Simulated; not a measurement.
GdSi2 in space group I4_1/amd (No. 141; Gd on 4a, Si on 8e), the unnamed program at the PBE level (PAW), all energies at zero smearing, with the estimated change up to a 700 eV cutoff added, with one set of potentials and settings (totals compare only within such a set). Cell of 12 atoms (4 Gd, 8 Si): -42422.471 eV.

```tsv
element	reference phase	E (eV/atom)
Gd	P6_3/mmc, 2 atoms in the cell, antiferromagnetic (real Gd orders ferromagnetically)	-9332.2281
Si	Fd-3m, 2 atoms in the cell	-635.8096
```

Formation energy per atom, worked out: (-42422.471 − 4×(-9332.2281) − 8×(-635.8096))/12 = -0.590 eV/atom (-57 kJ per mol of atoms), at 0 K, without zero-point energy or fitted corrections.

The first step of the workflow began from a Materials Project structure, measured or hypothetical; the Crystallography Open Database copy checked does not list it. Its standing as an ambient phase is unchecked. The PBE relaxation kept the symmetry of its start, as lowered by the spin order; its stability against distortions is not shown here. The final state is antiferromagnetic, chosen from 4 collinear starts compared on coarse meshes (ties went to the first, and starts can fall back to one state), not a proven ground state. The 4f shell is in the valence, and the state reached may lie above the lowest one. The program gave a warning on the electronic state, which may not be the lowest. No Hubbard U is applied. The references are the lowest solids computed at this level, not always the standard phases. Scalar-relativistic: spin–orbit coupling is off unless named, which matters more the heavier the elements.

Potentials: the later of the program's two PAW sets.
